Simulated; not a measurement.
CoF$_{2}$:
```yaml
crystal:
  lattice:
    - [3.13652, 0.00000, 0.00000]
    - [-1.56826, 2.71631, 0.00000]
    - [0.00000, 0.00000, 30.00000]
  atoms:
    - { symbol: F, position: [0.66667, 0.33333, 0.46827] }
    - { symbol: Co, position: [0.00000, 0.00000, 0.50000] }
    - { symbol: F, position: [0.33333, 0.66667, 0.53173] }
```
The run is spin-polarised; directions of the spins, atom by atom: 0 ↑ 0.
The layer is periodic in x and y and isolated along z.

Relaxed with r²SCAN+D4.

### Question
All from plane-wave PAW r²SCAN+D4, unless another level is named. Give the electron affinity (Kohn–Sham).

### Answer
4.65 eV.

### Question
Next, the valence-band maximum?

### Answer
at M.

### Question
Next, the ionisation potential (Kohn–Sham)?

### Answer
6.51 eV.

### Question
Next, the conduction-band minimum?

### Answer
at K.

Space group P-3m1 (1T MX2-type). The layer was typed in or built on a layer type; whether it exists free-standing was not checked. Symmetry was held in the r²SCAN+D4 relaxation; whether a distortion lowers the energy is not shown. Spin order of the final state: ferromagnetic, the only order run, not a proven ground state. The cell computed holds one magnetic atom, so no antiferromagnetic order was within reach. Other orbital occupations within this spin state were not tried. No Hubbard U is applied.

Potentials: the later of the program's two PAW sets.

Edges and masses are those of Kohn–Sham bands, whose gap is no quasiparticle gap.
